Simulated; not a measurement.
## ZrCl4: competing structures

Method: DFT PBE, scalar-relativistic, plane waves, PAW. Settings: cutoff 420 eV, Γ-centred meshes spaced at most about 0.3 Å⁻¹, and about 0.25 Å⁻¹ or finer for metals (2π included), Gaussian smearing. Spin is collinear in cells that carry moments; the others ran without spin or lost their moments.

The zero of energy is the elements' standard structures at the same level (Cl₂ as a molecule); no fitted shifts are applied.

All energies are static (0 K, no zero-point motion). The comparison covers the computed candidates alone. No dispersion correction is applied, so the spacing and binding between layers, chains or molecules are poorly described (P2/c, Pa-3, I-43m, P2, Cmmm at 33.2 Å³/atom and others), and this can change margins and order among such cells. Kohn–Sham gaps at this level usually fall short of measured ones. The zero gap of P6/mmm may come from the functional, which often closes small gaps. The magnetic state reached may not be the lowest.

Invented guesses and database cells were relaxed alike, and ends that match in structure, energy and magnetic state were merged. ΔE counts from the first row. Coordination counts Cl atoms around Zr (those within 1.25 times the shortest such distance or 1.15 times the sum of covalent radii, 1.27 where that leaves under three; a plus sign parts nearer from farther groups; the shortest distance is added where it exceeds 1.18 times the sum of covalent radii). The ends were matched against large subsets of the Crystallography Open Database and the Materials Project, so a missing match doesn't prove that a structure is unreported.

| # | reached from | type and space group | atoms | Å³/atom | coordination | ΔE (meV/atom) | gap on mesh (eV) | moments | in databases |
| --- | --- | --- | --- | --- | --- | --- | --- | --- | --- |
| 1 | a cell as deposited in COD | P2/c (No. 13) | 10 | 34.8 | Zr 6 | 0 | 3.72 | none | COD |
| 2 | a cell as deposited in COD | Pa-3 (No. 205) | 40 | 44.3 | Zr 4 | 53 | 4.64 | none | COD |
| 3 | random cell | I-43m (No. 217) | 5 | 48.6 | Zr 4 | 53 | 4.51 | none | no match |
| 4 | random cell | P2 (No. 3) | 5 | 50.1 | Zr 4 | 54 | 4.46 | none | no match |
| 5 | OsCl4 type (Cmmm) | Cmmm (No. 65) | 5 | 33.2 | Zr 6 | 76 | 2.10 | none | no match |
| 6 | random cell | Pmm2 (No. 25) | 5 | 35.9 | Zr 2+4 | 148 | 2.59 | none | no match |
| 7 | random cell | Cmmm (No. 65) | 5 | 42.5 | Zr 4 | 449 | 1.88 | none | no match |
| 8 | random cell | P6/mmm (No. 191) | 5 | 32.3 | Zr 2 | 1923 | 0.00 | opposed, unequal moments (Zr -0.6, Cl +0.4 μB) | no match |
| 9 | random cell | P4/mmm (No. 123) | 5 | 25.6 | Zr 8 from 3.3 Å | 2181 | 0.00 | parallel, 0.9 μB | no match |

The lowest: Space group P2/c (No. 13), monoclinic, a = 6.993 Å, b = 8.207 Å, c = 6.358 Å, β = 107.5°. Around Zr lie 2 Cl at 2.33 Å, 2 Cl at 2.51 Å and 2 Cl at 2.70 Å; Cl on its first site has 1 Zr at 2.33 Å; Cl on its second site is surrounded by 1 Zr at 2.51 Å and 1 Zr at 2.70 Å. Its energy over the elements is −1.868 eV/atom. It is a structure that the Crystallography Open Database (COD) lists.

```cif
data_structure
_symmetry_space_group_name_H-M 'P 1'
_symmetry_Int_Tables_number 1
_cell_length_a 6.9929
_cell_length_b 8.2065
_cell_length_c 6.3585
_cell_angle_alpha 90.000
_cell_angle_beta 107.523
_cell_angle_gamma 90.000
_cell_volume 347.96
loop_
_atom_site_label
_atom_site_type_symbol
_atom_site_fract_x
_atom_site_fract_y
_atom_site_fract_z
_atom_site_occupancy
Zr1 Zr 0.00000 0.84906 0.75000 1
Zr2 Zr 0.00000 0.15094 0.25000 1
Cl1 Cl 0.76586 0.33348 0.03568 1
Cl2 Cl 0.20524 0.90294 0.49402 1
Cl3 Cl 0.79476 0.09706 0.50598 1
Cl4 Cl 0.23414 0.66652 0.96432 1
Cl5 Cl 0.79476 0.90294 0.00598 1
Cl6 Cl 0.76586 0.66652 0.53568 1
Cl7 Cl 0.23414 0.33348 0.46432 1
Cl8 Cl 0.20524 0.09706 0.99402 1
```

The second: Space group Pa-3 (No. 205), cubic, a = 12.097 Å. Around Zr lie 4 Cl at 2.33 Å; around Cl on a site of symmetry 3 lies 1 Zr at 2.33 Å; around Cl on a site of symmetry 1 lies 1 Zr at 2.33 Å. Counting Cl atoms around Zr, the first has Zr 6 and the second has Zr 4. Cells relaxed within their symmetry can be saddle points.

```
Zr Cl
1.0
    12.09729    0.00000    0.00000
     0.00000   12.09729    0.00000
     0.00000    0.00000   12.09729
Zr Cl
8 32
Direct
  0.13630 0.13630 0.13630
  0.36370 0.86370 0.63630
  0.63630 0.36370 0.86370
  0.86370 0.63630 0.36370
  0.86370 0.86370 0.86370
  0.63630 0.13630 0.36370
  0.36370 0.63630 0.13630
  0.13630 0.36370 0.63630
  0.24759 0.24759 0.24759
  0.25241 0.75241 0.74759
  0.74759 0.25241 0.75241
  0.75241 0.74759 0.25241
  0.75241 0.75241 0.75241
  0.74759 0.24759 0.25241
  0.25241 0.74759 0.24759
  0.24759 0.25241 0.74759
  0.02664 0.02239 0.24634
  0.47336 0.97761 0.74634
  0.52665 0.47761 0.75366
  0.97335 0.52239 0.25366
  0.24634 0.02664 0.02239
  0.74634 0.47336 0.97761
  0.75366 0.52665 0.47761
  0.25366 0.97335 0.52239
  0.02239 0.24634 0.02664
  0.97761 0.74634 0.47336
  0.47761 0.75366 0.52665
  0.52239 0.25366 0.97335
  0.97335 0.97761 0.75366
  0.52665 0.02239 0.25366
  0.47336 0.52239 0.24634
  0.02664 0.47761 0.74634
  0.75366 0.97335 0.97761
  0.25366 0.52665 0.02239
  0.24634 0.47336 0.52239
  0.74634 0.02664 0.47761
  0.97761 0.75366 0.97335
  0.02239 0.25366 0.52665
  0.52239 0.24634 0.47336
  0.47761 0.74634 0.02664
```

Some structure types and database cells were kept out of the candidates from the start, so a known form may be missing.
